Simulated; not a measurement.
## How far is this Te₃Pb₂ from the hull?

Theory: DFT PBE, scalar-relativistic, plane waves, PAW. Settings: cutoff 420 eV, Γ-centred meshes spaced at most about 0.3 Å⁻¹, and about 0.25 Å⁻¹ or finer for metals (2π included), Gaussian smearing. No spin polarisation.

Formation energies are uncorrected and refer to the elements' standard structures at the same level.

These are static total energies at zero pressure. These runs have no spin–orbit coupling, which can matter for Pb and Te. The reference form of Te is held partly by dispersion forces, which this level lacks.

The competitors are the elements and 1 reference phase of this chemical system (from databases or known types: TePb), relaxed at the same level; other known phases may be missing.

The candidate was reached from: P2Rh3 type (P-4m2).

```cif
data_structure
_symmetry_space_group_name_H-M 'P 1'
_symmetry_Int_Tables_number 1
_cell_length_a 4.6847
_cell_length_b 4.6847
_cell_length_c 8.1847
_cell_angle_alpha 90.000
_cell_angle_beta 90.000
_cell_angle_gamma 90.000
_cell_volume 179.63
loop_
_atom_site_label
_atom_site_type_symbol
_atom_site_fract_x
_atom_site_fract_y
_atom_site_fract_z
_atom_site_occupancy
Te1 Te 0.00000 0.00000 0.00000 1
Te2 Te 0.50000 0.00000 0.67683 1
Te3 Te 0.00000 0.50000 0.32316 1
Pb1 Pb 0.50000 0.00000 0.28527 1
Pb2 Pb 0.00000 0.50000 0.71473 1
```

The lowest competing mixture at this composition:

| phase | space group | source | share of atoms | ΔE_f (eV/atom) |
| --- | --- | --- | --- | --- |
| Te | - | element | 0.2000 | 0.000 |
| TePb | Fm-3m (No. 225) | textbook type | 0.8000 | -0.408 |

Q: What are the hull's energy here, the candidate's formation energy and its margin?

A: The hull lies at -0.326 eV/atom, the weighted sum of the last column. The candidate has -0.104 eV/atom, which is 0.22 eV/atom above it. The candidate matches no cell in the subsets of the Crystallography Open Database and the Materials Project at hand. The margin is far too high for a likely synthesis.
